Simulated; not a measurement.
NaNiO$_{2}$:
```yaml
crystal:
  lattice:
    - [2.66701, 1.41167, 0.00000]
    - [-2.66701, 1.41167, 0.00000]
    - [-1.97750, 0.00000, 5.18966]
  atoms:
    - { symbol: Na, position: [0.50000, 0.50000, 0.50000] }
    - { symbol: Ni, position: [0.00000, 0.00000, 0.00000] }
    - { symbol: O, position: [0.28648, 0.71352, 0.80362] }
    - { symbol: O, position: [0.71352, 0.28648, 0.19638] }
```

Relaxed with r²SCAN. Special points in fractions of this cell's reciprocal vectors: Γ (0.000, 0.000, 0.000); C (0.330, 0.330, 0.000); C2 (-0.330, 0.670, 0.000); Y2 (-0.500, 0.500, 0.000); M2 (-0.500, 0.500, 0.500); D (-0.303, 0.697, 0.500); D2 (0.303, 0.303, 0.500); A (0.000, 0.000, 0.500); L2 (0.000, 0.500, 0.500); V2 (0.000, 0.500, 0.000).

Question: List the band energies nearest the valence-band maximum at these points for r²SCAN (plane waves, PAW).

Answer: In eV from the valence-band maximum; about four levels below and three above (degenerate sets whole), none deeper than 8.9 eV; … stands for higher levels left out; points with the same levels are listed once.

| k | below | above |
|---|---|---|
| Γ ↑ | -2.07 -1.96 -1.81 -0.06 | 1.28 … |
| C ↑ | -2.56 -2.08 -1.64 -0.84 | 0.58 … |
| Y2 ↑ | -2.79 -2.33 -1.97 -0.40 | 1.24 … |
| M2 ↑ | -2.91 -2.33 -1.93 -0.63 | 1.23 … |
| D ↑ | -2.62 -2.27 -1.46 -0.76 | 0.60 … |
| A ↑ | -2.13 -2.03 -1.63 0.00 | 1.33 … |
| L2 ↑ | -2.89 -2.59 -2.07 -0.22 | 0.83 … |
| V2 ↑ | -2.87 -2.56 -2.02 -0.30 | 0.73 … |
| Γ ↓ | -2.02 -1.94 -1.61 -1.29 | 1.86 2.22 … |
| C ↓ | -3.27 -2.02 -1.49 -1.28 | 1.64 1.64 … |
| Y2 ↓ | -2.80 -1.94 -1.79 -1.29 | 1.81 2.19 … |
| M2 ↓ | -2.96 -1.94 -1.72 -1.34 | 1.68 2.18 … |
| D ↓ | -3.25 -2.14 -1.61 -1.08 | 1.66 1.67 … |
| A ↓ | -2.08 -1.90 -1.74 -1.14 | 1.93 2.27 … |
| L2 ↓ | -2.65 -2.20 -1.77 -1.35 | 1.74 1.98 … |
| V2 ↓ | -2.84 -2.14 -1.77 -1.28 | 1.59 1.97 … |

Space group C2/m. The first step of the workflow began from a Materials Project structure, measured or hypothetical; the Crystallography Open Database files this formula in space group No. 12, but the cells were not matched. Whether it is the stable phase at ambient conditions was not checked. Symmetry was held in the r²SCAN relaxation; its stability against distortions is not shown here. The run started spin-polarised. The final state is ferromagnetic, chosen from 4 collinear starts compared on coarse meshes (ties went to the first, and starts can fall back to one state), not a proven ground state. Other orbital occupations within this spin state were not tried. No Hubbard U is applied.

Potentials: the later of the program's two PAW sets.
